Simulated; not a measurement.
An input:

Input:
```yaml
crystal:
  lattice:
    - [3.7772722197, 0.0, 0.0]
    - [0.0, 3.7772722197, 0.0]
    - [0.0, 0.0, 3.6000949966]
  atoms:
    - { symbol: Mn, position: [0.5, 0.5, 0.5], spin: 2.67 }
    - { symbol: Ir, position: [0.0, 0.5, 0.0], spin: 0.0 }
    - { symbol: Mn, position: [0.0, 0.0, 0.5], spin: -2.67 }
    - { symbol: Ir, position: [0.5, 0.0, 0.0], spin: 0.0 }
kpoints:
  mp_grid: { grid: [11, 11, 11] }
  band_path:
    path:
      - [[0.0, 0.0, 0.0], [0.0, 0.5, 0.0], [0.5, 0.5, 0.0], [0.0, 0.0, 0.0], [0.0, 0.0, 0.5], [0.0, 0.5, 0.5], [0.5, 0.5, 0.5], [0.0, 0.0, 0.5]]  # Γ-X-M-Γ-Z-R-A-Z
      - [[0.0, 0.5, 0.0], [0.0, 0.5, 0.5]]  # X-R
      - [[0.5, 0.5, 0.0], [0.5, 0.5, 0.5]]  # M-A
    npoints: 12
basis: { xc_grid: 2 }
hamiltonian:
  xc: pbesol
  pseudopotentials: { kind: paw }
magnetization: { spin_polarized: true }
scf:
  n_extra_bands: 11
  convergence: { dr2_threshold: 0.0000000001 }
  occupations: { method: gaussian, width: 0.1 }
checkpoint: { write: metal.run }
output:
  forces: true
  stress: true
  eigenvalues: true
  cutoff_correction: 700 eV
  dos:
    e_range: [-15.0, 12.0]
    de: 0.05
    nscf_kmesh: { grid: [16, 16, 17] }
    projected: { site_lists: { cell: [Ir, Mn] } }
```

Problem. How many symmetry operations and irreducible k-points will the run report?

Solution. 16 operations, 126 of 1331 k-points.

Problem. With a cutoff of 420 eV, how many plane waves at Γ?

Solution. 989.

It took very roughly 2.8 core-minutes on shared server cores.

Space group P4/mmm. The workflow started from an entry of the Crystallography Open Database (COD). Whether it is the stable phase at ambient conditions was not checked. Symmetry was held in the PBEsol relaxation, as lowered by the spin order; whether a distortion lowers the energy is not shown. Magnetic state: antiferromagnetic, chosen from 5 collinear starts compared on coarse meshes (ties went to the first, and starts can fall back to one state), not a proven ground state. Point labels follow the four-atom magnetic cell of the run, twice the chemical cell. Scalar-relativistic: spin–orbit coupling is off unless named, which matters more the heavier the elements.

Potentials: the later of the program's two PAW sets.

The program is a plane-wave DFT code.
